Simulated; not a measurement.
C in space group Ibam (No. 72; C on 8j, C on 4a) under volume change, plane-wave PAW PBEsol, shape and atoms relaxed at each volume.

| V (Å³/atom) | E − E(relaxed) (meV/atom) | P (GPa) | gap on the k-mesh (eV) |
|---|---|---|---|
| 5.146 | … | … | … |
| 5.316 | 27.4 | 27.16 | 2.55 |
| 5.486 | 6.5 | 12.60 | 2.64 |
| 5.655 | 0.0 | 0.01 | 2.72 |
| 5.825 | … | … | … |
| 5.994 | 22.5 | -20.29 | 2.85 |
| 6.164 | 48.4 | -28.39 | 2.91 |

Question: Fill in the missing entries.

Answer: 
- 5.825, E − E(relaxed) (meV/atom): 5.9
- 5.825, P (GPa): -10.88
- 5.825, gap on the k-mesh (eV): 2.78
- 5.146, E − E(relaxed) (meV/atom): 64.9
- 5.146, P (GPa): 44.00
- 5.146, gap on the k-mesh (eV): 2.45

Question: What does a third-order Birch–Murnaghan fit give for V₀, B₀ and B′?

Answer: V₀ = 5.66 Å³/atom, B₀ = 389 GPa, B′ = 3.8.

Question: How does the gap respond to pressure near equilibrium?

Answer: dE_g/d ln V ≈ 2.5 eV, so dE_g/dP = −(dE_g/d ln V)/B₀ ≈ -6.4 meV/GPa (for the gap sampled on this mesh).

The start of the workflow was typed in or built on a structure type; neither database checked (COD, Materials Project) lists it. It is not the phase usual at ambient conditions (space group No. 194, 227). The cell was relaxed with PBEsol under the symmetry of its start; its stability against distortions is not shown here. The volume moved by 18 % from the start of the relaxation.

Potentials: the earlier of the program's two PAW sets. The files were generated under PBE; for other functionals the program regenerates the frozen cores, and for LDA and PBEsol the local potential too.
